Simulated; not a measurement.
PbI$_{2}$ (CdI2 type, P-3m1) under volume change, PBE+D3(BJ) in a plane-wave PAW code, shape and atoms relaxed at each volume.

```tsv
V (Å³/atom)	E − E(relaxed) (meV/atom)	P (GPa)	gap on the k-mesh (eV)
38.070	[?]	[?]	[?]
39.325	7.7	1.07	2.06
40.580	1.8	0.47	2.12
41.835	0.0	0.00	2.18
43.090	[?]	[?]	[?]
44.345	5.2	-0.59	2.31
45.600	10.4	-0.76	2.38
```

Problem. Complete the blanks.

Solution. 
- 38.070, E − E(relaxed) (meV/atom): 18.9
- 38.070, P (GPa): 1.83
- 38.070, gap on the k-mesh (eV): 2.00
- 43.090, E − E(relaxed) (meV/atom): 1.4
- 43.090, P (GPa): -0.37
- 43.090, gap on the k-mesh (eV): 2.24

Problem. What does a third-order Birch–Murnaghan fit give for V₀, B₀ and B′?

Solution. V₀ = 41.84 Å³/atom, B₀ = 13.2 GPa, B′ = 8.6.

Problem. How does the gap respond to pressure near equilibrium?

Solution. dE_g/d ln V ≈ 2.1 eV, so dE_g/dP = −(dE_g/d ln V)/B₀ ≈ -160 meV/GPa (for the gap sampled on this mesh).

Symmetry was held in the PBE+D3(BJ) relaxation; of distortions, only those at the zone centre were tested. Scalar-relativistic: spin–orbit coupling is off unless named, which matters more the heavier the elements.

Potentials: the later of the program's two PAW sets.
